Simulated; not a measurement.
ZrIr:
```cif
data_IrZr
_chemical_formula_sum 'Ir1 Zr1'
_space_group_name_H-M_alt 'P 1'
_space_group_IT_number 1
_cell_length_a 3.79208
_cell_length_b 3.79208
_cell_length_c 3.79208
_cell_angle_alpha 60.000
_cell_angle_beta 60.000
_cell_angle_gamma 60.000
loop_
_space_group_symop_operation_xyz
  'x, y, z'
loop_
_atom_site_label
_atom_site_type_symbol
_atom_site_fract_x
_atom_site_fract_y
_atom_site_fract_z
_atom_site_occupancy
Ir1 Ir 0.00000 0.00000 0.00000 1
Zr1 Zr 0.50000 0.50000 0.50000 1
```

This is the PBEsol-relaxed structure.

All from PBEsol in a plane-wave PAW code, unless another level is named. Estimate the formation energy from the elements (no fitted shifts).

-430 meV/atom.

And the density of states at the Fermi level?

0.47 states/eV per atom (mean over ±0.08 eV).

And the gap with spin–orbit coupling?

none (metallic).

Space group Fm-3m (rock salt). The start of the workflow was typed in or built on a structure type; neither database checked (COD, Materials Project) lists it. COD files the formula under space group No. 221, so this cell is another polymorph or a model. Its standing as an ambient phase is unchecked. The PBEsol relaxation kept the symmetry of its start; of distortions, only those at the zone centre were tested. No spin polarisation was allowed. The references are the lowest solids computed at this level, not always the standard phases. Spin–orbit coupling is left out wherever it is not named.

Potentials: the earlier of the program's two PAW sets. The files were generated under PBE; for other functionals the program regenerates the frozen cores, and for LDA and PBEsol the local potential too.
